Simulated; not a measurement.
SrO (rock salt), relaxed and computed with several functionals (plane waves, PAW). Much of their spread follows the volume that each gives.

```json
[
 {"functional": "PBE", "V (Å³/atom)": "17.53", "B₀ by P(V) fit (GPa)": "84.6"},
 {"functional": "LDA", "V (Å³/atom)": "16.24", "B₀ by P(V) fit (GPa)": "?"},
 {"functional": "r²SCAN", "V (Å³/atom)": "17.18", "B₀ by P(V) fit (GPa)": "93.6"},
 {"functional": "HSE06", "V (Å³/atom)": "17.11", "B₀ by P(V) fit (GPa)": "92.6"}
]
```

**Question.** Fit a straight line to ln B₀ against ln V and predict the withheld value.

**Answer.** Least squares on the 3 shown rows: ln B₀ = -4.14 × ln V + (16.297), with a scatter of 1 %. For LDA this gives 116. The run itself gave 104. LDA's volume lies far below the narrow range of the three fitted ones, so this is a long extrapolation with a poorly fixed slope, and the small scatter about the line says little about how far it can miss.

All cells were relaxed under the symmetry of their starts (and spin orders); stability against distortions was not tested throughout. Spin–orbit coupling is left out wherever it is not named.

Potentials: the earlier of the program's two PAW sets. The files were generated under PBE; for other functionals the program regenerates the frozen cores, and for LDA and PBEsol the local potential too.

The program is a plane-wave DFT code.
